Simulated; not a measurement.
SrAlSi:
```
SrAlSi
1.0
    4.27042     0.00000     0.00000
   -2.13521     3.69829     0.00000
    0.00000     0.00000     4.73504
Sr Al Si
1 1 1
Direct
  0.00000   0.00000   0.00000
  0.66667   0.33333   0.50000
  0.33333   0.66667   0.50000
```

Relaxed with PBE.

### Question
Decompose the optical modes at the zone centre into irreducible representations, and say which are infrared and Raman allowed.

### Answer
Point group -6m2: Γ_opt = 2A2'' + 2E'. Infrared: A2'', E'. Raman: E'.

### Question
Assign frequencies (DFPT, PBE (plane waves, PAW)).

### Answer
A2'' 109, E' 152, A2'' 176, E' 422 cm⁻¹.

Space group P-6m2. The workflow started from a Materials Project entry (that database holds measured and hypothetical structures alike); the Crystallography Open Database copy checked does not list it. With Al and Si taken as one species the cell has the higher symmetry P6/mmm, so it may be an ordered model of a mixed-site phase. Whether it is the stable phase at ambient conditions was not checked. Symmetry was held in the PBE relaxation; of distortions, only those at the zone centre were tested. As this level gives no gap, phonon frequencies hold no LO–TO term and depend on the k-mesh and smearing (Fermi–Dirac, 0.1 eV here).

Potentials: the later of the program's two PAW sets.
